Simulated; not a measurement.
A starting guess for YSi₂Pd₂:

```xyz
5
Lattice="-2.0625 2.0625 4.9210 2.0625 -2.0625 4.9210 2.0625 2.0625 -4.9210" Properties=species:S:1:pos:R:3 pbc="T T T"
Y      0.0000     0.0000     0.0000
Pd     0.0000     2.0625     2.4605
Pd     2.0625     0.0000     2.4605
Si     0.0000     0.0000     3.6908
Si     0.0000     0.0000     6.1513
```

Question: What pressure and largest force component does the unnamed program at the r²SCAN level (PAW) find here?

Answer: 3.7 GPa and 1.37 eV/Å.

Question: Cell and atoms are relaxed under the start's symmetry. What changes?

Answer: The volume grows by 1.4 % and the energy changes by -24 meV/atom; space group I4/mmm. Structure at the end of this first relaxation, on a coarse k-mesh:
```xyz
5
Lattice="-2.0689 2.0689 4.9574 2.0689 -2.0689 4.9574 2.0689 2.0689 -4.9574" Properties=species:S:1:pos:R:3 pbc="T T T"
Y      0.0000     0.0000     0.0000
Pd     0.0000     2.0689     2.4787
Pd     2.0689     0.0000     2.4787
Si     0.0000     0.0000     3.7948
Si     0.0000     0.0000     6.1199
```

The workflow started from an entry of the Crystallography Open Database (COD). Its standing as an ambient phase is unchecked. The r²SCAN relaxation kept the symmetry of its start; whether a distortion lowers the energy is not shown. The run is not spin-polarised.

Potentials: the later of the program's two PAW sets.
